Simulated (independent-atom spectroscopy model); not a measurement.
Simulated ion backscattering from a thin film (Rutherford cross sections with L'Ecuyer screening, mean atomic weights, no energy loss or resonances); ideal resolution, and atoms about as light as the ion give no peak. Conditions: 3 MeV ⁷Li ions, scattering angle 120°.

Q: Which composition gives this spectrum?

| energy (keV) | relative intensity |
| --- | --- |
| 2243 | 51.6 |
| 2612 | 100.0 |

In this model the signal per atom, relative to the largest, is 0.258 for the peak at 2243, 1.00 for the peak at 2612.

A. EuGe₂
B. EuGe₃
C. Eu₅Ge₃
D. EuGe

A: A. Assignments: 2243 Ge, 2612 Eu. Intensity over signal per atom gives Ge 51.6/0.258 ≈ 200, Eu 100.0/1.00 ≈ 100, in the ratio 2 : 1.
